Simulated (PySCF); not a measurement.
**What different calculations give for BiCl3 (SMILES [Cl][Bi]([Cl])[Cl])**

```json
[
 {"quantity": "dipole moment", "value": "4.03 D", "level": "CAM-B3LYP/def2-TZVPD, PySCF", "conditions": "[1]"},
 {"quantity": "dipole moment", "value": "3.75 D", "level": "PBE/def2-TZVPD, PySCF", "conditions": "[2]"},
 {"quantity": "dipole moment", "value": "3.98 D", "level": "PBE0/def2-TZVPD, PySCF", "conditions": "[2]"},
 {"quantity": "highest occupied level", "value": "-10.10 eV", "level": "CAM-B3LYP/def2-TZVPD, PySCF", "conditions": "[1]"},
 {"quantity": "highest occupied level", "value": "-7.70 eV", "level": "PBE/def2-TZVPD, PySCF", "conditions": "[2]"},
 {"quantity": "highest occupied level", "value": "-8.89 eV", "level": "PBE0/def2-TZVPD, PySCF", "conditions": "[2]"},
 {"quantity": "mean static polarisability", "value": "90.0 bohr³", "level": "CAM-B3LYP/def2-TZVPD, PySCF", "conditions": "[1]"},
 {"quantity": "mean static polarisability", "value": "95.0 bohr³", "level": "PBE/def2-TZVPD, PySCF", "conditions": "[2]"},
 {"quantity": "mean static polarisability", "value": "91.6 bohr³", "level": "PBE0/def2-TZVPD, PySCF", "conditions": "[2]"},
 {"quantity": "orbital gap", "value": "8.36 eV", "level": "CAM-B3LYP/def2-TZVPD, PySCF", "conditions": "[1]"},
 {"quantity": "orbital gap", "value": "4.23 eV", "level": "PBE/def2-TZVPD, PySCF", "conditions": "[2]"},
 {"quantity": "orbital gap", "value": "6.10 eV", "level": "PBE0/def2-TZVPD, PySCF", "conditions": "[2]"}
]
```

[1] gas phase, geometry PBE0-D3(BJ)/def2-SVP. [2] gas phase, geometry B3LYP-D3(BJ)/def2-SVP.

Levels differ between rows, so values are not all on one footing.
